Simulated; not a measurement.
Ga₃Ni₂:
Space group P-3m1 (No. 164); a = b = 4.0770 Å, c = 4.9170 Å, α = β = 90.00°, γ = 120.00°

```csv
atom,site,symmetry,x,y,z
Ga,2d,3m.,0.6667,0.3333,0.3603
Ga,1a,-3m.,0.0000,0.0000,0.0000
Ni,2d,3m.,0.3333,0.6667,0.1413
```

Relaxed at zero pressure with DFT-PBE with PAW potentials.

Question: The volume is raised by 3 % and shape and atoms relax at that volume. What pressure results, and how do the axes share the change?

Answer: -3.4 GPa; a 1.1 %, b 1.1 %, c 0.8 %; the energy rises by 5 meV/atom.

Question: Give the new structure.

Answer: 
Space group P-3m1 (No. 164); a = 4.121 Å, b = 4.121 Å, c = 4.957 Å, α = 90.00°, β = 90.00°, γ = 120.00°

```tsv
atom	site	symmetry	x	y	z
Ga	2d	3m.	0.6667	0.3333	0.3603
Ga	1a	-3m.	0.0000	0.0000	0.0000
Ni	2d	3m.	0.3333	0.6667	0.1400
```

The phase is kept; no other phase was compared at this pressure.

The workflow started from a Materials Project entry (that database holds measured and hypothetical structures alike); the Crystallography Open Database files this formula in space group No. 164, but the cells were not matched. Its standing as an ambient phase is unchecked. The cell was relaxed with PBE under the symmetry of its start; of distortions, only those at the zone centre were tested. The run is not spin-polarised. Axis ratios of metals converge slowly with the k-mesh, so a and c are less sure than the volume.

Potentials: the later of the program's two PAW sets.
